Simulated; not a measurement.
CdNi3N:
```yaml
crystal:
  lattice:
    - [3.85637, 0.00000, 0.00000]
    - [0.00000, 3.85637, 0.00000]
    - [0.00000, 0.00000, 3.85637]
  atoms:
    - { symbol: Cd, position: [0.00000, 0.00000, 0.00000] }
    - { symbol: Ni, position: [0.50000, 0.50000, 0.00000] }
    - { symbol: Ni, position: [0.00000, 0.50000, 0.50000] }
    - { symbol: Ni, position: [0.50000, 0.00000, 0.50000] }
    - { symbol: N, position: [0.50000, 0.50000, 0.50000] }
```

Relaxed with PBE.

Q: Map the electron localisation function on the plane through (0.000, 0.000, 0.000) spanned by u = [1, 0, 0] and v = [0, 1, 1] in lattice vectors, from the unnamed program at the PBE level (PAW).

A: x is the fraction of u, y of v (the angle between them is 90°; rows are the nearest grid lines); atoms in the plane: Cd at (0.00, 0.00), Ni at (0.00, 0.50), N at (0.50, 0.50).
```
|99643101111110134699|
|98642101111110124689|
|66532101111110123566|
|32210111111111101223|
|11101111111111110111|
|00111111111111111100|
|11111100111100111111|
|00000011222211000000|
|00000123455432100000|
|32210268877886201223|
|54310278644687201345|
|76310388400488301367|
|76310388400488301367|
|54310278644687201345|
|32210268877886201223|
|00000123455432100000|
|00000011222211000000|
|11111100111100111111|
|00111111111111111100|
|11101111111111110111|
|32210111111111101223|
|66532101111110123566|
|98642101111110124689|
|99643101111110134699|
```
Scale: ten equal steps from 0.103 (start of '0') to 0.920 (end of '9'), in the order '0123456789'; x runs from 0.000 to 1.00, y from 0.000 (bottom) to 1.00 (top).

The density is the valence pseudo-density with augmentation charge, so density and ELF within about 1 Å of a nucleus are not all-electron values.

Space group Pm-3m (anti-perovskite). The first step of the workflow began from a Materials Project structure, measured or hypothetical; the Crystallography Open Database files this formula in space group No. 221, but the cells were not matched. Whether it is the stable phase at ambient conditions was not checked. The cell was relaxed with PBE under the symmetry of its start; of distortions, only those at the zone centre were tested. No spin polarisation was allowed.

Potentials: the later of the program's two PAW sets.
